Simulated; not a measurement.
A run. Input:

Input:
```yaml
crystal:
  lattice:
    - [3.0607794851, 0.0, 0.0]
    - [-1.5303897425, 2.6507127894, 0.0]
    - [0.0, 0.0, 36.0]
  periodic: [true, true, false]
  atoms:
    - { symbol: F, position: [0.3333333333, 0.6666666667, 0.4357275262] }
    - { symbol: Ti, position: [0.6666666667, 0.3333333333, 0.4703648278] }
    - { symbol: N, position: [0.0, 0.0, 0.5] }
    - { symbol: Ti, position: [0.3333333333, 0.6666666667, 0.5296351722] }
    - { symbol: F, position: [0.6666666667, 0.3333333333, 0.5642724738] }
kpoints:
  mp_grid: { grid: [24, 24, 1] }
basis: { xc_grid: 2 }
hamiltonian:
  xc: pbe
  pseudopotentials: { kind: paw }
scf:
  occupations: { method: gaussian, width: 0.05 }
relax:
  f_tol: 0.002
  max_steps: 80
  cell: { stress_2d_tol: 0.01 }
output:
  eigenvalues: true
```

Output (shortened):

```
Pseudopotential: F, paw, valence charge 7
Pseudopotential: Ti, paw, valence charge 12
Pseudopotential: N, paw, valence charge 5
Functional definition: PBE
Crystal: 5 atoms, lattice volume = 292.077 Å³
Basis set: ecut = 420 eV, 5665 PW (Γ), exchange–correlation on 48×48×486 points (8 copies of the dense FFT grid, shifted against one another)
Bands: 27, of which v1, the nominal top of the filled ones, is band 22 counted from 1 (21 counted from 0)
Symmetry: 12 space group operations
Space group: P-3m1 (ITA 164), of the structure as read, at distance tolerance 6.6e-5 Å
k-points: 61 of 576
SCF iter   1: F=—  HF=-7006.920187 eV  |F-HF|=—  |Δ(HF+E_count)|=         —  Δρ=2.26e-3  dr2=1.13e-2  ethr=1.77e-3  ⟨swp⟩=12.2  Hψ=11376  notcnv=0
preconditioner: auto → LDOS
SCF iter   2: F=—  HF=-7006.926203 eV  |F-HF|=—  |Δ(HF+E_count)|=   6.02e-3  Δρ=1.82e-3  dr2=8.80e-3  ethr=2.62e-5  ⟨swp⟩=3.8  Hψ=5205  notcnv=0  defer=50
SCF iter   3: F=—  HF=-7006.924118 eV  |F-HF|=—  |Δ(HF+E_count)|=   2.08e-3  Δρ=3.92e-4  dr2=4.52e-4  ethr=2.05e-5  ⟨swp⟩=3.1  Hψ=3265  notcnv=0  defer=50
SCF iter   4: F=—  HF=-7006.924205 eV  |F-HF|=—  |Δ(HF+E_count)|=   8.67e-5  Δρ=7.75e-5  dr2=1.01e-5  ethr=1.05e-6  ⟨swp⟩=2.9  Hψ=3109  notcnv=0  defer=50
SCF iter   5: F=—  HF=-7006.924480 eV  |F-HF|=—  |Δ(HF+E_count)|=   2.75e-4  Δρ=2.03e-5  dr2=9.81e-7  ethr=2.34e-8  ⟨swp⟩=4.2  Hψ=4085  notcnv=0  defer=50
SCF iter   6: F=-7006.924480 eV  HF=-7006.924480 eV  |F-HF|=2.74e-7  |Δ(HF+E_count)|=   3.64e-7  Δρ=5.80e-6  dr2=5.52e-8  ethr=2.33e-10  ⟨swp⟩=16.2  Hψ=11133  notcnv=0
SCF 1 converged in 6 iterations: F = -7006.924480 eV  dr2 = 5.52e-8
relax step   1: F+E_penalty+E_count = -7006.92448043 eV  Δ(F+E_penalty+E_count) = +0.000e0 eV  max|allowed force component| = 3.792e-2 eV/Å  Δτ_max = 0.0000 Å  P = -0.020 N/m  Ω = 292.077 Å³  fix = [c, alpha, beta]  reactions: c  0.000 N/m  (6 SCF iters, dr2 …
Crystal: 5 atoms, lattice volume = 292.200 Å³
iter 1 solved again at ethr=4.58e-8 eV; its pass at ethr=3.10e-3 eV (dr2=1.97e-5 eV) is discarded
SCF iter   1: F=—  HF=-7006.924324 eV  |F-HF|=—  |Δ(HF+E_count)|=         —  Δρ=1.09e-4  dr2=1.72e-5  ethr=4.58e-8  ⟨swp⟩=4.0  Hψ=13765  notcnv=0
preconditioner: auto → LDOS
SCF iter   2: F=—  HF=-7006.924439 eV  |F-HF|=—  |Δ(HF+E_count)|=   1.16e-4  Δρ=5.29e-5  dr2=7.91e-6  ethr=4.00e-8  ⟨swp⟩=2.6  Hψ=2687  notcnv=0
SCF iter   3: F=—  HF=-7006.924439 eV  |F-HF|=—  |Δ(HF+E_count)|=   1.01e-7  Δρ=2.05e-5  dr2=1.29e-6  ethr=1.84e-8  ⟨swp⟩=2.8  Hψ=2846  notcnv=0
SCF iter   4: F=-7006.924439 eV  HF=-7006.924439 eV  |F-HF|=7.33e-9  |Δ(HF+E_count)|=   3.19e-8  Δρ=5.00e-6  dr2=6.26e-8  ethr=2.09e-10  ⟨swp⟩=7.1  Hψ=10152  notcnv=0
SCF 2 converged in 4 iterations: F = -7006.924439 eV  dr2 = 6.26e-8
relax step   2: F+E_penalty+E_count = -7006.92443928 eV  Δ(F+E_penalty+E_count) = +4.115e-5 eV  max|allowed force component| = 4.031e-3 eV/Å  Δτ_max = 0.0017 Å  P = -0.012 N/m  Ω = 292.200 Å³  energy of the carried Pulay correction = -8.925e-5 eV  fix = [c, …
Crystal: 5 atoms, lattice volume = 292.143 Å³
iter 1 solved again at ethr=5.58e-9 eV; its pass at ethr=3.10e-3 eV (dr2=2.40e-6 eV) is discarded
SCF iter   1: F=—  HF=-7006.924373 eV  |F-HF|=—  |Δ(HF+E_count)|=         —  Δρ=3.08e-5  dr2=2.35e-6  ethr=5.58e-9  ⟨swp⟩=3.7  Hψ=13889  notcnv=0
preconditioner: auto → LDOS
SCF iter   2: F=—  HF=-7006.924484 eV  |F-HF|=—  |Δ(HF+E_count)|=   1.12e-4  Δρ=1.89e-5  dr2=8.89e-7  ethr=5.47e-9  ⟨swp⟩=3.6  Hψ=3643  notcnv=0
SCF iter   3: F=—  HF=-7006.924484 eV  |F-HF|=—  |Δ(HF+E_count)|=   1.73e-7  Δρ=4.85e-6  dr2=4.26e-8  ethr=2.07e-9  ⟨swp⟩=3.0  Hψ=3017  notcnv=0
SCF iter   4: F=—  HF=-7006.924484 eV  |F-HF|=—  |Δ(HF+E_count)|=   4.58e-8  Δρ=7.78e-7  dr2=1.07e-9  ethr=2.36e-12  ⟨swp⟩=7.0  Hψ=10897  notcnv=0
SCF iter   5: F=-7006.924484 eV  HF=-7006.924484 eV  |F-HF|=7.71e-10  |Δ(HF+E_count)|=   9.56e-9  Δρ=1.60e-7  dr2=4.26e-11  ethr=2.36e-12  ⟨swp⟩=6.0  Hψ=6689  notcnv=0
SCF 3 converged in 5 iterations: F = -7006.924484 eV  dr2 = 4.26e-11
relax step   3: F+E_penalty+E_count = -7006.92448411 eV  Δ(F+E_penalty+E_count) = -4.482e-5 eV  max|allowed force component| = 6.980e-4 eV/Å  Δτ_max = 0.0007 Å  P = -0.003 N/m  Ω = 292.143 Å³  energy of the carried Pulay correction = -4.759e-5 eV  fix = [c, …
Crystal: 5 atoms, lattice volume = 292.143 Å³
iter 1 solved again at ethr=6.28e-8 eV; its pass at ethr=3.10e-3 eV (dr2=2.70e-5 eV) is discarded
SCF iter   1: F=—  HF=-7006.924259 eV  |F-HF|=—  |Δ(HF+E_count)|=         —  Δρ=1.03e-6  dr2=1.01e-9  ethr=6.28e-8  ⟨swp⟩=7.6  Hψ=19773  notcnv=0
preconditioner: auto → LDOS
SCF iter   2: F=—  HF=-7006.924525 eV  |F-HF|=—  |Δ(HF+E_count)|=   2.66e-4  Δρ=1.27e-6  dr2=2.44e-9  ethr=2.35e-12  ⟨swp⟩=6.8  Hψ=7078  notcnv=0
SCF iter   3: F=—  HF=-7006.924525 eV  |F-HF|=—  |Δ(HF+E_count)|=  1.13e-10  Δρ=4.60e-7  dr2=1.91e-10  ethr=2.35e-12  ⟨swp⟩=3.4  Hψ=3443  notcnv=0
SCF iter   4: F=—  HF=-7006.924525 eV  |F-HF|=—  |Δ(HF+E_count)|=  2.18e-10  Δρ=2.80e-7  dr2=1.02e-10  ethr=4.44e-13 (applied; sched 1.00e-12)  ⟨swp⟩=3.5  Hψ=3655  notcnv=0
SCF iter   5: F=—  HF=-7006.924525 eV  |F-HF|=—  |Δ(HF+E_count)|=  2.91e-11  Δρ=3.16e-8  dr2=2.36e-12  ethr=2.38e-13 (applied; sched 1.00e-12)  ⟨swp⟩=3.2  Hψ=3273  notcnv=0
SCF iter   6: F=-7006.924525 eV  HF=-7006.924525 eV  |F-HF|=5.82e-11  |Δ(HF+E_count)|=  4.27e-11  Δρ=8.16e-9  dr2=1.64e-13  ethr=1.00e-12  ⟨swp⟩=12.0  Hψ=10700  notcnv=0
SCF 4 converged in 6 iterations: F = -7006.924525 eV  dr2 = 1.64e-13
relax step   4: F+E_penalty+E_count = -7006.92452483 eV  Δ(F+E_penalty+E_count) = -4.072e-5 eV  max|allowed force component| = 6.925e-4 eV/Å  Δτ_max = 0.0000 Å  P = -0.001 N/m  Ω = 292.143 Å³  fix = [c, alpha, beta]  reactions: c  0.000 N/m  stress off target …
basis re-selected at this cell: Δ(F+E_penalty+E_count) = -4.072e-5 eV, ΔP = +0.001 N/m vs the last step
the relaxation is at rest under the 12 symmetry operations that the run kept from its start: a minimum is not shown …
SCF converged after 6 iterations
Free energy (F): -7006.924525 eV
Harris-Foulkes:  -7006.924525 eV  (|F-HF|=5.82e-11)
Internal energy: -7006.922404 eV  (E = F + TS)
E sigma→0 (E₀):  -7006.923464 eV
Entropy (-TS):   -0.002121 eV (-0.424 meV/atom)
Fermi energy:    -4.459931 eV
--- Per-component energies (eV) ---
  E_band       = -1090.340671
  E_kinetic    = 1094.436023
  E_local      = -150379.546204  (includes V_loc(G=0)·N_el)
  E_nonlocal   = 207.598478
  E_hartree    = 74504.235449
  E_xc         = -417.364883
  E_vxc        = -528.647495  (∫ρ·V_xc dr)
  E_paw        = -2623.421442  (= ΣΔE_a)
  E_vpaw       = -492.656861  (= ΣTr[D̂ρ^β])
  E_aug_tail   = 0.004459  (compensation charges beyond the density's cutoff)
  E_ewald      = 70607.135716
  E_smearing   = -0.002121  (= −TS)
  E_closure    =  0.000000  (closes the sum)
  Σ components = -7006.924525   (vs F -7006.924525, Δ=0.00e0)
  [band-id]    e_kinetic+e_local+e_nonlocal+2·e_hartree+e_vxc+e_vpaw+e_augmentation_tail = -1090.340701   (vs E_band -1090.340671, Δ=-2.99e-5)
--- Forces (eV/Å), atoms counted from 1 ---
  atom   1  F      0.00000000     0.00000000     0.00069248
  atom   2  Ti     0.00000000     0.00000000    -0.00056145
  atom   3  N      0.00000000     0.00000000     0.00000000
  atom   4  Ti     0.00000000     0.00000000     0.00056145
  atom   5  F      0.00000000     0.00000000    -0.00069248
  max |Σ_I F_I| component: 2.78e-17 eV/Å
--- 2D stress c σ (N/m, compression-positive) ---
       -0.001375       0.000000       0.000000
        0.000000      -0.001375       0.000000
        0.000000       0.000000       0.000000
  P = ½ c Tr σ = -0.0014 N/m
--- Band table (eV; the first three rows and the last of 61) ---
  k-point 0: bands = ["-62.4039", "-62.2832", "-39.0534", "-38.5186", "-38.4854", "-38.4854", "-38.4005", "-38.4005", "-29.9339", "-29.8948", "-20.8304", "-12.7788", "-11.5265", "-11.5265", "-11.4909", "-11.1218", "-11.1218", "-9.6219", "-9.3348", "-9.3348", …
  k-point 1: bands = ["-62.4026", "-62.2827", "-39.0504", "-38.5358", "-38.4884", "-38.4764", "-38.4075", "-38.4007", "-29.9297", "-29.8919", "-20.8214", "-12.7540", "-11.6498", "-11.5201", "-11.3735", "-11.1599", "-11.1244", "-9.6104", "-9.3869", "-9.3504", …
  k-point 2: bands = ["-62.3986", "-62.2815", "-39.0415", "-38.5710", "-38.4969", "-38.4662", "-38.4269", "-38.4013", "-29.9175", "-29.8834", "-20.7949", "-12.6818", "-11.7796", "-11.5018", "-11.2792", "-11.2505", "-11.1323", "-9.5863", "-9.5271", "-9.3935", …
  k-point 60: bands = ["-62.2839", "-62.2839", "-38.8931", "-38.8931", "-38.8867", "-38.6024", "-38.5169", "-38.5169", "-29.7107", "-29.7107", "-20.1948", "-12.1391", "-12.1350", "-11.8890", "-11.8890", "-11.4239", "-11.4239", "-10.5009", "-10.5009", …
--- Relaxed structure (3 steps of the walk, 3 accepted, 1 SCFs on fresh bases) ---
  F+E_penalty+E_count = -7006.92452483 eV   max|allowed force component| = 6.925e-4 eV/Å   (the final SCF, on the basis selected at the relaxed cell)
  cell:  # Å, volume = 292.1425 Å³
    - [3.061123351626657, -2.8870661588156425e-11, 1.4357896311946704e-85]
    - [-1.5305616757883258, 2.651010586640885, -6.326454067964762e-86]
    - [1.6887340945478677e-84, 1.1577937559420648e-85, 36.0]
  atoms:
    - { symbol: F, position: [0.33333333333333337, 0.6666666666666666, 0.43575187223294926] }
    - { symbol: Ti, position: [0.6666666666666667, 0.33333333333333326, 0.4704072405347969] }
    - { symbol: N, position: [0.0, 0.0, 0.5] }
    - { symbol: Ti, position: [0.33333333333333337, 0.6666666666666666, 0.529592759465203] }
    - { symbol: F, position: [0.6666666666666667, 0.33333333333333326, 0.5642481277670506] }
```

Cost: about 2.0 core-minutes (a rough figure) on shared cores.

The layer was typed in or built on a layer type; whether it exists free-standing was not checked. Symmetry was held in the PBE relaxation; its stability against distortions is not shown here. The run is not spin-polarised.

Potentials: the later of the program's two PAW sets.

The program is a plane-wave DFT code.
